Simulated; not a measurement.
Relaxed-ion elastic tensor of BeSnN2 in space group R-3m (No. 166; Sn on 3b, Be on 3a, N on 6c) in GPa (Voigt order), PBEsol (plane waves, PAW); density 5.25 g/cm³, 12.32 Å³ per atom.

```csv
,1,2,3,4,5,6
1,258,79.9,80.0,-0.4,0.0,0.0
2,79.9,258,80.0,0.4,0.0,0.0
3,80.0,80.0,460,0.0,0.0,0.0
4,-0.4,0.4,0.0,-0.8,0.0,0.0
5,0.0,0.0,0.0,0.0,-0.8,-0.4
6,0.0,0.0,0.0,0.0,-0.4,88.9
```

**Question.** Is the crystal mechanically stable?

**Answer.** On the edge, within the error: the smallest eigenvalue of C is -0.8 GPa.

The start of the workflow was typed in or built on a structure type; neither database checked (COD, Materials Project) lists it. Its standing as an ambient phase is unchecked. The PBEsol relaxation kept the symmetry of its start; of distortions, only those at the zone centre were tested. Scalar-relativistic: spin–orbit coupling is off unless named, which matters more the heavier the elements.

Potentials: the earlier of the program's two PAW sets. The files were generated under PBE; for other functionals the program regenerates the frozen cores, and for LDA and PBEsol the local potential too.
